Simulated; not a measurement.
According to plane-wave PAW PBEsol, BN in the hexagonal phase (P6_3mc; Pearson symbol hP12) relaxes to a = 2.547 Å, c = 12.530 Å. B on 2a has 4 nearest neighbours from 1.56 Å (tetrahedral); B on 2b has 4 nearest neighbours from 1.56 Å (tetrahedral); B on 2b has 4 nearest neighbours from 1.56 Å (tetrahedral); N on 2a has 4 nearest neighbours from 1.56 Å (tetrahedral). Against the elements it lies at -1.34 eV/atom, with no fitted shifts.

It is gapped at this level: 5.04 eV (indirect). The valence maximum lies at Γ and the conduction minimum at M (3 equivalent valleys). HSE06 on the same cell gives 6.57 eV. The electron mass is 0.34, 0.90, 1.8 mₑ (principal values).

The bulk modulus is 385 GPa. The relaxed-ion elastic constants in GPa are C11 = 936, C12 = 144, C13 = 74.7, C33 = 1010, C44 = 348. The elastic constants imply a Debye temperature near 1900 K. Perturbation theory gives ε∞ = 4.63 (xx = yy), 4.70 (zz). Letting the ions move raises it to ε0 = 6.82 (xx = yy), 7.02 (zz). Born charges are B +1.86 to +1.91, N -1.90 to -1.88 e. Without the LO–TO term the highest mode at Γ lies at 156.5 meV.

The cell is a constructed one: a structure type filled with these elements. Its sites differ from those of the usual phase in this space group: another stacking or structure type. The PBEsol relaxation kept the symmetry of its start; of distortions, only those at the zone centre were tested. The references are the lowest solids computed at this level, not always the standard phases (solids in place of the gases).

Potentials: the later of the program's two PAW sets.
